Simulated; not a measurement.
The relaxed structure here is a generated cell of MoP: the first start was made by a random draw of sites in a space group, and the end was not matched to a known phase here, so it may be hypothetical.

The end point of a relaxation of MoP. Computed with PBEsol (plane waves to 420 eV, PAW, scalar-relativistic).

```
CELL_PARAMETERS angstrom
      3.35179     0.00000     0.00000
      0.00000     3.35179     0.00000
      0.00000     0.00000     6.34437
ATOMIC_POSITIONS crystal
  Mo 0.00000 0.00000 0.75000
  Mo 0.00000 0.00000 0.25000
  P  0.00000 0.50000 0.00000
  P  0.50000 0.00000 0.50000
```

Problem. Determine the symmetry and give the standard cell with its independent sites.

Solution. Space group P4₂/mmc (No. 131); a = 3.352 Å, b = 3.352 Å, c = 6.344 Å, α = 90.00°, β = 90.00°, γ = 90.00°

```tsv
atom	site	symmetry	x	y	z
Mo	2e	-4m2	0.0000	0.0000	0.2500
P	2c	mmm.	0.0000	0.5000	0.0000
```

Problem. Give the shortest distances between elements (the closest pairs, up to four, under 3.6 Å).

Solution. Mo–P 2.31 Å; Mo–Mo 3.17 Å; P–P 3.35 Å.

The volume per atom is 17.82 Å³. The band gap is zero (metallic) and the density of states at the Fermi level is about 0.81 states/eV/atom (0.05 eV Fermi–Dirac broadening, 14×14×8 k-mesh).

The run was made without spin polarisation, so magnetic order was not tested.

The run could not lower the symmetry of its start; a shaken copy of this end point relaxes with PBEsol to I4₁md (No. 109), 0.74 eV/atom lower.
